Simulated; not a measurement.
LaAl2Si2:
Space group P-3m1 (No. 164); a = b = 4.2482 Å, c = 6.9936 Å, α = β = 90.00°, γ = 120.00°

```csv
atom,site,symmetry,x,y,z
La,1a,-3m.,0.0000,0.0000,0.0000
Al,2d,3m.,0.6667,0.3333,0.3630
Si,2d,3m.,0.3333,0.6667,0.2730
```

Relaxed with PBE.

Tabulate the valence density and the electron localisation function along the shortest La–Al contact (3.53 Å), the unnamed program at the PBE level (PAW).



```csv
distance from La (Å),density (e/Å³),ELF
0.35,1.51,0.23
0.53,1.68,0.65
0.71,1.57,0.82
0.88,1.12,0.83
1.06,0.63,0.71
1.24,0.31,0.38
1.41,0.17,0.14
1.59,0.12,0.10
1.76,0.11,0.14
1.94,0.12,0.26
2.12,0.13,0.40
2.29,0.16,0.50
2.47,0.18,0.53
2.65,0.19,0.45
2.82,0.16,0.23
3.00,0.10,0.05
3.18,0.07,0.03
```

The density is the valence pseudo-density with augmentation charge, so density and ELF within about 1 Å of a nucleus are not all-electron values.

The workflow started from a Materials Project entry (that database holds measured and hypothetical structures alike); the Crystallography Open Database copy checked does not list it. Its standing as an ambient phase is unchecked. Symmetry was held in the PBE relaxation; of distortions, only those at the zone centre were tested. Scalar-relativistic: spin–orbit coupling is off unless named, which matters more the heavier the elements.

Potentials: the later of the program's two PAW sets.
